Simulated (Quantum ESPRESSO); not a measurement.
# Planted mistakes on one cell of SiPF3O3

The results below are calculated, not measured. They come from pw.x of Quantum ESPRESSO 7.5, a plane-wave density functional program, with PseudoDojo standard norm-conserving files (v0.5 for PBE, v0.4.1 for LDA and PBEsol). The cells are made up: elements, strain and atom displacements were drawn at random, and nothing was relaxed. There is no spin polarisation, spin-orbit coupling or dispersion term.

The cell has 9 sites of a quartz lattice. Sites 1 to 3 hold Si P empty; sites 4 to 9 hold F O F F O O. Cell vectors in Å: (4.982, 0.000, 0.000); (-2.491, 4.315, 0.000); (0.000, 0.000, 5.499). Settings: PBE, cutoff 1143 eV, 5 x 5 x 4 k mesh shifted by half a step, Fermi-Dirac smearing of 0.025 eV.

The intended run has a self-consistency threshold of 1e-07 eV, a smearing term of 0.000 eV, a pressure of 0.21 GPa and 14 iterations. Each further run changes one thing: all lengths scaled by 0.9838; atoms of sites 5 and 7 exchanged; cutoff 589 eV; files of LDA; one electron added; smearing 0.75 eV; threshold 0.4 eV. A coarse mesh keeps the shift, and a charged cell sits in a uniform background.

| run | change of free energy (eV) | smearing term -TS (eV) | change of P (GPa) | largest change of a force component (eV/Å) | iterations |
| --- | --- | --- | --- | --- | --- |
| A | -0.691 | -1.692 | 3.63 | 1.764 | 13 |
| B | 0.034 | 0.000 | -1.12 | 0.376 | 7 |
| C | 0.112 | 0.000 | 6.10 | 1.338 | 14 |
| D | 6.959 | 0.000 | -6.58 | 0.720 | 15 |
| E | 3.782 | 0.000 | 4.14 | 7.362 | 15 |
| F | 5.327 | -0.006 | 22.50 | 3.490 | 13 |
| G | 13.536 | 0.000 | -69.99 | 0.213 | 14 |

A rerun of the intended cell at 1437 eV and k mesh 7 x 7 x 6 moved values by no more than 0.003 eV in the cell's energy, 0.02 GPa in stress and 0.002 eV/Å in force.

Question: which change belongs to which run?

## Worked reading

Run B has the fewest iterations, as a run stopped early does. Run A has the largest smearing term, as wide smearing gives. Run G has a higher energy and the largest fall in pressure, as too small a basis gives. Run C changes the volume by a factor of 0.9522; minus its pressure change over the logarithm of that factor, 125 GPa, is a rough bulk modulus with clamped atoms. Energies from files of another functional, or of a charged cell, have another zero and say nothing on stability; the pressure of a charged cell rests on the program's zero of potential too.

## Key

```
run,change
A,smearing 0.75 eV
B,threshold 0.4 eV
C,all lengths scaled by 0.9838
D,files of LDA
E,atoms of sites 5 and 7 exchanged
F,one electron added
G,cutoff 589 eV
```